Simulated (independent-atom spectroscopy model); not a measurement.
**YbAgSe₂: neutron scattering length density**

Material: YbAgSe₂, density 7.177 g/cm³ (from a DFT-relaxed cell). Calculated from tabulated bound coherent scattering lengths (real part) and cross sections, with absorption scaled as 1/v; nuclear scattering only.

Wavelength 2.36 Å.

| Quantity | Value |
| --- | --- |
| Scattering length density | 3.38 × 10⁻⁶ Å⁻² |
| Critical q | 0.0130 Å⁻¹ |
| Absorption coefficient | 1.57 cm⁻¹ |
| Incoherent coefficient | 0.0514 cm⁻¹ |
| N × coherent cross section (no crystal structure) | 0.392 cm⁻¹ |
| 1/e length, absorption and incoherent | 6.16 mm |
| X-ray scattering length density at Cu Kα (rₑNΣf₁, Henke) | 48.9 × 10⁻⁶ Å⁻² |
